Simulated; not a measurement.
A plane-wave DFT run (scalar-relativistic PAW potentials unless the input names others): input and command.

```yaml
crystal:
  lattice:
    - [0.0, 3.3179513312, 3.3179513312]
    - [3.3179513312, 0.0, 3.3179513312]
    - [3.3179513312, 3.3179513312, 0.0]
  atoms:
    - { symbol: Li, position: [0.75, 0.75, 0.75] }
    - { symbol: Ag, position: [0.0, 0.0, 0.0] }
    - { symbol: F, position: [0.3755477116, 0.8733568651, 0.3755477116] }
    - { symbol: F, position: [0.3755477116, 0.3755477116, 0.8733568651] }
    - { symbol: F, position: [0.3755477116, 0.3755477116, 0.3755477116] }
    - { symbol: F, position: [0.8733568651, 0.3755477116, 0.3755477116] }
basis:
  ecutwfc: 420
kpoints:
  mp_grids: { grid: [10, 10, 10] }
hamiltonian:
  xc: pbe
scf:
  occupations: { method: gaussian, width: 0.1 }
  max_iter: 60
output:
  forces: true
  eigenvalues: true
  stress: true
```

```bash
dft run input.yaml --threads 1 --pin off --max-ram 2560MiB --backend cpu --events-out ev --progress --plain --runs-dir out
```

What will the program do with this input?

The program refuses it, because of a misspelt key (the key kpoints.mp_grid typed as mp_grids). With the key spelt rightly it is accepted.

Abridged log:
```
Error: YAML parse error: error: line 16 column 3: unknown field `mp_grids`, expected one of mp_grid, list, band_path, initial_grid, further_shifts
  --> <input>:16:3
   |
14 |   ecutwfc: 420
15 | kpoints:
16 |   mp_grids: { grid: [10, 10, 10] }
   |   ^ unknown field `mp_grids`, expected one of mp_grid, list, band_path, initial_grid, further_shifts
17 | hamiltonian:
18 |   xc: pbe
   |
```